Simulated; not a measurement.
Ru:
```
CELL_PARAMETERS angstrom
      3.91705     0.00000     0.00000
     -1.95853     3.39227     0.00000
      0.00000     0.00000    26.00000
ATOMIC_POSITIONS crystal
  Ru 0.33333 0.66667 0.50000
  Ru 0.66667 0.33333 0.50000
```
The layer is periodic in x and y and isolated along z.

Relaxed with r²SCAN+D4.

### Question
All from the unnamed program at the r²SCAN+D4 level (PAW), unless another level is named. Give the electronic character.

### Answer
metallic.

### Question
Next, the gap with spin–orbit coupling?

### Answer
none.

### Question
Give the work function.

### Answer
5.78 eV.

Space group P6/mmm (flat honeycomb-type). The layer was typed in or built on a layer type; whether it exists free-standing was not checked. It is flat by the symmetry kept. The r²SCAN+D4 relaxation kept the symmetry of its start; its stability against distortions is not shown here. The workflow began spin-polarised and lost its moments. The pairwise dispersion correction was not fitted to metals. Scalar-relativistic: spin–orbit coupling is off unless named, which matters more the heavier the elements.

Potentials: the later of the program's two PAW sets.
